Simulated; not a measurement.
What DFT gives for ZrRu

```
Ru Zr
1.0
     3.24941    3.24941    0.00000
     3.24941   -3.24941    0.00000
     0.00000    0.00000    3.24941
Ru Zr
2 2
Direct
  0.00000 0.00000 0.00000
  0.50000 0.50000 0.00000
  0.00000 0.50000 0.50000
  0.50000 0.00000 0.50000
```

Single point with PBE, no spin polarisation. Cutoff 420 eV, PAW datasets, 6×6×8 Γ-centred k mesh, tetrahedron filling.

Problem. Describe some of the short contacts.

Solution. Ru–Zr at 2.81 Å: least valence density 0.29 e/Å³ and ELF 0.21 there. Ru–Ru at 3.25 Å: least valence density 0.23 e/Å³ and ELF 0.45 there. Zr–Zr at 3.25 Å: least valence density 0.16 e/Å³ and ELF 0.19 there. Both are smooth PAW fields, read partly inside the augmentation spheres.

Problem. Is there a gap?

Solution. It is a metal, with about 1.1 states/eV a cell as the mean within 0.25 eV of the Fermi level, mostly Zr d (45 %) and Ru d (39 %).

Problem. What does the stress say?

Solution. The pressure is 4.0 GPa (compression positive), so with the atoms held at these fractions the cell would first expand.

Problem. Are the atoms at rest?

Solution. The forces vanish by the symmetry of the sites.

Problem. Is it stable against the elements?

Solution. -0.64 eV an atom against the elements' usual phases (free molecules for gases, crystals otherwise, with no correction for O₂ or N₂), so it is bound against them; other compounds may still compete. Relaxing would lower it.

Origin: a database entry at a rescaled volume. Caveats: empty levels are not fully converged; forces and stress under tetrahedra may miss the slope of the energy.

Cost: the run behind this (4 atoms in its input) took 29 s of wall time on one thread (processor not recorded). The program was a development build.
